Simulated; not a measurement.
Property card for MoC

MoC:
```cif
data_C3Mo3
_chemical_formula_sum 'Mo3 C3'
_space_group_name_H-M_alt 'Pm-3m'
_space_group_IT_number 221
_space_group_name_Hall '-P 4 2 3'
_cell_length_a 4.17147
_cell_length_b 4.17147
_cell_length_c 4.17147
_cell_angle_alpha 90.000
_cell_angle_beta 90.000
_cell_angle_gamma 90.000
loop_
_atom_site_label
_atom_site_type_symbol
_atom_site_symmetry_multiplicity
_atom_site_Wyckoff_symbol
_atom_site_fract_x
_atom_site_fract_y
_atom_site_fract_z
_atom_site_occupancy
Mo1 Mo 3 c 0.00000 0.50000 0.50000 1
C1 C 3 d 0.00000 0.00000 0.50000 1
```

Space group Pm-3m (No. 221); conventional cell a = b = c = 4.171 Å, α = β = γ = 90.00°.

Method: PBEsol (plane waves, PAW). Geometry: relaxed at this level of theory. Other levels are named where they apply.

**Cell and energy**

```json
{
 "volume_per_atom": "12.10 Å³",
 "density": "7.41 g/cm³",
 "Formation energy from the elements (no fitted shifts)": "0.69 eV/atom"
}
```

**Electronic structure**

```json
{
  "electronic_character": "metallic (no gap)",
  "Density of states at the Fermi level": "0.59 states/eV per atom (mean over ±0.08 eV)",
  "Gap with spin–orbit coupling": "none (metallic)"
}
```

**Mechanics**

```json
{
  "Bulk modulus (Birch–Murnaghan fit)": "278 GPa",
  "Pressure derivative B′": "4.1",
  "Elastic constants (relaxed ions, GPa)": "C11 = 579, C12 = 129, C44 = 76.9",
  "mechanical_stability": "stable (all eigenvalues of C positive)",
  "hill_bulk_and_shear_moduli": "279 and 120 GPa",
  "Young's modulus": "315 GPa",
  "Poisson's ratio": "0.31",
  "debye_temperature_from_the_elastic_constants": "584 K"
}
```

**Phonons**

```json
{
 "highest_zone_centre_frequency": "550 cm⁻¹",
 "zone_centre_stability": "unstable, softest mode 31i cm⁻¹"
}
```

The start of the workflow was typed in or built on a structure type; neither database checked (COD, Materials Project) lists it. Whether it is the stable phase at ambient conditions was not checked. Symmetry was held in the PBEsol relaxation; phonons show weakly imaginary modes. No spin polarisation was allowed. Its formation energy is positive at this level, so the cell may be metastable or incomplete. As this level gives no gap, shear constants depend on the k-mesh and smearing (Fermi–Dirac, 0.1 eV here). As this level gives no gap, phonon frequencies hold no LO–TO term and depend on the k-mesh and smearing (Fermi–Dirac, 0.1 eV here). The references are the lowest solids computed at this level, not always the standard phases. Spin–orbit coupling is left out wherever it is not named.

Potentials: the earlier of the program's two PAW sets. The files were generated under PBE; for other functionals the program regenerates the frozen cores, and for LDA and PBEsol the local potential too.
